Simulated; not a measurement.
CrS₃Si:
```xyz
10
Lattice="5.8945 0.0000 0.0000 -2.9473 5.1048 0.0000 0.0000 0.0000 33.0000" Properties=species:S:1:pos:R:3 pbc="T T F"
Si     0.0000     0.0000    17.6071
Si     0.0000     0.0000    15.3929
Cr     0.0000     3.4032    16.5000
S      1.0536     1.8249    14.9403
S     -1.8936     3.2799    14.9403
S      0.8400     5.1048    14.9403
Cr     2.9473     1.7016    16.5000
S      1.8936     3.2799    18.0597
S     -1.0536     1.8249    18.0597
S     -0.8400     5.1048    18.0597
```
The run is spin-polarised; directions of the spins, atom by atom: 0 0 ↑ 0 0 0 ↓ 0 0 0.
Free-standing layer in the xy plane with vacuum along z and no interaction between images.

In-plane strain on the PBE-relaxed layer, atoms relaxed; plane-wave PAW PBE. Band edges on the k-mesh, from the upper vacuum level. Strained cells keep their symmetry and size, so buckling under compression is not allowed; words on stability below refer to the unstrained layer.

| strain x / y (%) | ΔE (meV/atom) | tension xx (N/m) | tension yy (N/m) | thickness (Å) | VBM (eV) | CBM (eV) |
|---|---|---|---|---|---|---|
| -4 / -4 | 33.7 | -4.85 | -4.85 | 3.23 | -5.84 | -4.23 |
| -2 / -2 | 8.1 | -2.26 | -2.26 | 3.18 | -6.04 | -4.35 |
| -1 / 0 | ___ | ___ | ___ | ___ | ___ | ___ |
| 0 / 0 | 0.0 | 0.01 | 0.01 | 3.12 | -6.05 | -4.46 |
| 1 / 0 | 0.8 | 0.84 | 0.20 | 3.11 | -6.05 | -4.49 |
| 2 / 2 | 7.7 | 1.97 | 1.97 | 3.06 | -6.05 | -4.58 |
| 4 / 4 | ___ | ___ | ___ | ___ | ___ | ___ |

Q: Complete the blanks.

A: 
- 4 / 4, ΔE (meV/atom): 29.7
- 4 / 4, tension xx (N/m): 3.67
- 4 / 4, tension yy (N/m): 3.67
- 4 / 4, thickness (Å): 3.01
- 4 / 4, VBM (eV): -6.07
- 4 / 4, CBM (eV): -4.70
- -1 / 0, ΔE (meV/atom): 0.8
- -1 / 0, tension xx (N/m): -0.86
- -1 / 0, tension yy (N/m): -0.20
- -1 / 0, thickness (Å): 3.14
- -1 / 0, VBM (eV): -6.04
- -1 / 0, CBM (eV): -4.43

Space group P-31m (CrSiTe3-type). The layer was typed in or built on a layer type; whether it exists free-standing was not checked. The PBE relaxation kept the symmetry of its start, as lowered by the spin order; whether a distortion lowers the energy is not shown. Spin order of the final state: antiferromagnetic, chosen from 4 collinear starts compared on coarse meshes (ties went to the first, and starts can fall back to one state), not a proven ground state. No Hubbard U is applied.

Potentials: the later of the program's two PAW sets.

Edges and masses are those of Kohn–Sham bands, whose gap is no quasiparticle gap.
